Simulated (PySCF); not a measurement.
## OZn (SMILES [O]=[Zn]): properties at several levels of theory

```json
[
 {"quantity": "dipole moment", "value": "5.73 D", "level": "B3LYP/def2-TZVPD, PySCF", "conditions": "[1]"},
 {"quantity": "dipole moment", "value": "6.09 D", "level": "CAM-B3LYP/def2-TZVPD, PySCF", "conditions": "[1]"},
 {"quantity": "dipole moment", "value": "6.22 D", "level": "M06-2X/def2-TZVPD, PySCF", "conditions": "[1]"},
 {"quantity": "dipole moment", "value": "5.39 D", "level": "PBE/def2-TZVPD, PySCF", "conditions": "[1]"},
 {"quantity": "dipole moment", "value": "6.00 D", "level": "PBE0/def2-TZVPD, PySCF", "conditions": "[1]"},
 {"quantity": "highest occupied level", "value": "-6.99 eV", "level": "B3LYP/def2-TZVPD, PySCF", "conditions": "[1]"},
 {"quantity": "highest occupied level", "value": "-8.62 eV", "level": "CAM-B3LYP/def2-TZVPD, PySCF", "conditions": "[1]"},
 {"quantity": "highest occupied level", "value": "-8.68 eV", "level": "M06-2X/def2-TZVPD, PySCF", "conditions": "[1]"},
 {"quantity": "highest occupied level", "value": "-5.76 eV", "level": "PBE/def2-TZVPD, PySCF", "conditions": "[1]"},
 {"quantity": "highest occupied level", "value": "-7.09 eV", "level": "PBE0/def2-TZVPD, PySCF", "conditions": "[1]"},
 {"quantity": "mean static polarisability", "value": "37.7 bohr³", "level": "B3LYP/def2-TZVPD, PySCF", "conditions": "[1]"},
 {"quantity": "mean static polarisability", "value": "37.9 bohr³", "level": "CAM-B3LYP/def2-TZVPD, PySCF", "conditions": "[1]"},
 {"quantity": "mean static polarisability", "value": "37.2 bohr³", "level": "M06-2X/def2-TZVPD, PySCF", "conditions": "[1]"},
 {"quantity": "mean static polarisability", "value": "37.4 bohr³", "level": "PBE/def2-TZVPD, PySCF", "conditions": "[1]"},
 {"quantity": "mean static polarisability", "value": "38.2 bohr³", "level": "PBE0/def2-TZVPD, PySCF", "conditions": "[1]"},
 {"quantity": "orbital gap", "value": "2.41 eV", "level": "B3LYP/def2-TZVPD, PySCF", "conditions": "[1]"},
 {"quantity": "orbital gap", "value": "5.23 eV", "level": "CAM-B3LYP/def2-TZVPD, PySCF", "conditions": "[1]"},
 {"quantity": "orbital gap", "value": "5.04 eV", "level": "M06-2X/def2-TZVPD, PySCF", "conditions": "[1]"},
 {"quantity": "orbital gap", "value": "0.60 eV", "level": "PBE/def2-TZVPD, PySCF", "conditions": "[1]"},
 {"quantity": "orbital gap", "value": "2.87 eV", "level": "PBE0/def2-TZVPD, PySCF", "conditions": "[1]"}
]
```

[1] gas phase, geometry PBE0-D3(BJ)/def2-TZVPD.

Levels differ between rows, so values are not all on one footing.
